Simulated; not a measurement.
VSi$_{2}$:
```cif
data_Si6V3
_chemical_formula_sum 'Si6 V3'
_space_group_name_H-M_alt 'P 1'
_space_group_IT_number 1
_cell_length_a 4.56562
_cell_length_b 4.56562
_cell_length_c 6.36664
_cell_angle_alpha 90.000
_cell_angle_beta 90.000
_cell_angle_gamma 120.000
loop_
_space_group_symop_operation_xyz
  'x, y, z'
loop_
_atom_site_label
_atom_site_type_symbol
_atom_site_fract_x
_atom_site_fract_y
_atom_site_fract_z
_atom_site_occupancy
Si1 Si 0.16279 0.32558 0.00000 1
Si2 Si 0.83721 0.16279 0.66667 1
Si3 Si 0.67442 0.83721 0.33333 1
Si4 Si 0.83721 0.67442 0.00000 1
Si5 Si 0.16279 0.83721 0.66667 1
Si6 Si 0.32558 0.16279 0.33333 1
V1 V 0.50000 0.00000 0.00000 1
V2 V 0.50000 0.50000 0.66667 1
V3 V 0.00000 0.50000 0.33333 1
```

This is the PBE-relaxed structure.

Question: All from PBE in a plane-wave PAW code, unless another level is named. Give the electronic character.

Answer: metallic (no gap).

Question: Give the formation energy from the elements (no fitted shifts).

Answer: -0.48 eV/atom.

Question: What about the density of states at the Fermi level?

Answer: 0.77 states/eV per atom (mean over ±0.08 eV).

Space group P6_422. The workflow started from an entry of the Crystallography Open Database (COD). Its standing as an ambient phase is unchecked. Symmetry was held in the PBE relaxation; its stability against distortions is not shown here. The workflow began spin-polarised and lost its moments. The references are the lowest solids computed at this level, not always the standard phases.

Potentials: the later of the program's two PAW sets.
